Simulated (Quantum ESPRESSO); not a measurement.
# Band energies of GeSi at -1 % isotropic strain

```
GeSi
1.0
    0.00000     2.74150     2.74150
    2.74150     0.00000     2.74150
    2.74150     2.74150     0.00000
Si Ge
1 1
Direct
  0.00000   0.00000   0.00000
  0.25000   0.25000   0.25000
```

PBE (stringent potentials; pw.x of Quantum ESPRESSO, ONCV potentials, no spin-orbit coupling); path ΓXWKΓLUWLK,UX; energies in eV from the valence-band maximum.

```
k (1/Å)  point  band 9  band 10  band 11  band 12  band 13  band 14  band 15  band 16
-------  -----  ------  -------  -------  -------  -------  -------  -------  -------
0.00         Γ  -24.34   -12.64     0.00     0.00     0.00     1.99     2.55     2.55
0.52            -24.34   -11.76    -3.65    -1.86    -1.86     1.19     3.38     5.48
1.15         X  -24.33    -8.90    -8.07    -3.08    -3.08     0.55     0.87     9.88
1.72         W  -24.34    -8.79    -7.89    -4.08    -4.00     4.43     4.53     4.60
2.12         K  -24.34    -9.09    -7.72    -4.50    -2.63     1.18     4.20     7.50
2.43            -24.34   -10.19    -6.58    -4.32    -1.80     2.02     5.41     5.69
3.04            -24.34   -12.34    -2.22    -1.14    -0.19     2.48     2.87     3.07
3.34         Γ  -24.34   -12.64     0.00     0.00     0.00     1.99     2.55     2.55
3.54            -24.34   -12.52    -1.39    -0.23    -0.23     2.11     2.86     2.86
4.13            -24.34   -10.81    -6.72    -1.28    -1.28     1.08     3.60     3.60
4.33         L  -24.34   -10.39    -7.40    -1.36    -1.36     0.99     3.54     3.54
4.63            -24.34   -10.09    -7.30    -3.12    -1.81     1.99     3.91     4.59
5.03         U  -24.34    -9.09    -7.72    -4.50    -2.63     1.18     4.20     7.50
5.24            -24.34    -8.98    -7.77    -4.38    -3.28     2.31     4.32     6.06
5.44         W  -24.34    -8.79    -7.89    -4.08    -4.00     4.43     4.53     4.60
5.84            -24.34    -9.86    -7.27    -3.71    -2.33     2.86     3.27     5.93
6.25         L  -24.34   -10.39    -7.40    -1.36    -1.36     0.99     3.54     3.54
6.34            -24.34   -10.36    -7.39    -1.62    -1.41     1.24     3.49     3.64
6.86            -24.34    -9.28    -7.54    -4.52    -2.51     1.32     4.88     6.96
6.95         K  -24.34    -9.09    -7.72    -4.50    -2.63     1.18     4.20     7.50
6.95         U  -24.34    -9.09    -7.72    -4.50    -2.63     1.18     4.20     7.50
7.36         X  -24.33    -8.90    -8.07    -3.08    -3.08     0.55     0.87     9.88
```

The PBE gap is indirect, 0.51 eV, from Γ to 82 % of the way from Γ to X; the smallest direct gap is 1.99 eV.

Spin-orbit splittings are left out.

Geometry strained from the cell relaxed with PBEsol, atoms relaxed again.

The structure is a Materials Project entry; no match was found in the copy of COD used, and its stability was not checked.
